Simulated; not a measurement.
Data:

TiSe2:
```
TiSe2
1.0
    3.54192     0.00000     0.00000
   -1.77096     3.06739     0.00000
    0.00000     0.00000     6.69838
Ti Se
1 2
Direct
  0.00000   0.00000   0.00000
  0.33333   0.66667   0.23101
  0.66667   0.33333   0.76899
```

This is the PBE-relaxed structure.

### Question
All from DFT-PBE with PAW potentials, unless another level is named. Predict the electronic character.

### Answer
metallic (no gap).

### Question
And the density of states at the Fermi level?

### Answer
0.29 states/eV per atom (mean over ±0.08 eV).

### Question
Give the formation energy from the elements (no fitted shifts).

### Answer
-1.12 eV/atom.

Space group P-3m1 (CdI2 type). The PBE relaxation kept the symmetry of its start. The run is not spin-polarised. A crystal of weakly bound layers computed without a dispersion correction: the cell and the soft elastic constants depend strongly on that. The references are the lowest solids computed at this level, not always the standard phases. Spin–orbit coupling is left out wherever it is not named.

Potentials: the later of the program's two PAW sets.
